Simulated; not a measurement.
ZrTiO₄ in space group Pbcn (No. 60; Zr on 4c, Ti on 4c, O on 8d, O on 8d) at seven volumes, the unnamed program at the r²SCAN level (PAW), shape and atoms relaxed at each. One row is withheld.

```
V (Å³/atom)  P (GPa)  gap on the k-mesh (eV)
-----------  -------  ----------------------
10.452         23.62                    3.89
10.797         14.67                    3.82
11.142          6.83                    3.71
11.486          0.00                    3.59
11.831         -5.87                    3.49
12.175        -10.85                    3.41
12.520             ?                       ?
```

**Question.** Fit the shown pressures and predict the withheld one.

**Answer.** P = (3/2)B₀(x^(7/2) − x^(5/2))[1 + (3/4)(B′ − 4)(x − 1)] with x = (V₀/V)^(2/3). Least squares on the six rows gives V₀ = 11.489 Å³/atom, B₀ = 209 GPa, B′ = 3.76. At V = 12.520, x = 0.9443 and P = -15.28 GPa. The run itself gave -14.90 GPa.

**Question.** Do the same for the gap.

**Answer.** A parabola in y = ln(V/V₀) gives E_g = 3.60 + (-3.4)y + (-2)y² eV; at y = 0.0859 that is 3.30 eV. The run gave 3.35 eV, so the parabola ends too low: it bends downwards, while the gap's fall slows at the largest volumes.

The start of the workflow was typed in or built on a structure type; neither database checked (COD, Materials Project) lists it. Its standing as an ambient phase is unchecked. The r²SCAN relaxation kept the symmetry of its start; its stability against distortions is not shown here. The workflow began spin-polarised and lost its moments. Scalar-relativistic: spin–orbit coupling is off unless named, which matters more the heavier the elements.

Potentials: the later of the program's two PAW sets.
